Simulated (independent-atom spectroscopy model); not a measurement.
X-ray reflectivity of V / SiC

Model calculation of the specular X-ray reflectivity by Parratt recursion with Névot-Croce roughness and Henke factors; no beam divergence or background; θ is the grazing angle of incidence, not 2θ. Photon energy 17479.3 eV; layers from the top.

| layer | density (g/cm³) | thickness (nm) | roughness of its top (nm) |
| --- | --- | --- | --- |
| V | 5.72 | 16.9 | 0.47 |
| SiC | 3.21 | substrate | 0.35 |

(θ (°), log₁₀ R): (0.080, -0.01), (0.110, -0.02), (0.140, -0.09), (0.170, -0.58), (0.200, -1.76), (0.230, -1.43), (0.260, -1.92), (0.290, -2.67), (0.320, -2.26), (0.350, -2.40), (0.380, -3.10), (0.410, -3.14), (0.440, -2.86), (0.470, -3.13), (0.500, -3.89), (0.530, -3.57), (0.560, -3.38), (0.590, -3.72), (0.620, -4.49), (0.650, -3.99), (0.680, -3.85), (0.710, -4.24), (0.740, -5.00), (0.770, -4.38), (0.800, -4.28), (0.830, -4.71), (0.860, -5.49), (0.890, -4.77), (0.920, -4.69), (0.950, -5.17), (0.980, -5.98), (1.010, -5.16), (1.040, -5.09), (1.070, -5.61), (1.100, -6.46), (1.130, -5.54), (1.160, -5.48), (1.190, -6.04), (1.220, -6.95), (1.250, -5.92), (1.280, -5.87), (1.310, -6.47), (1.340, -7.40), (1.370, -6.30), (1.400, -6.27), (1.430, -6.88), (1.460, -7.77), (1.490, -6.69), (1.520, -6.66), (1.550, -7.28)

The reflectivity stays below one half from 0.17° on. Away from its ends the grid shows 12 minima deeper than 0.02 in log₁₀ R, and log₁₀ R is -7.3 at 1.55°.
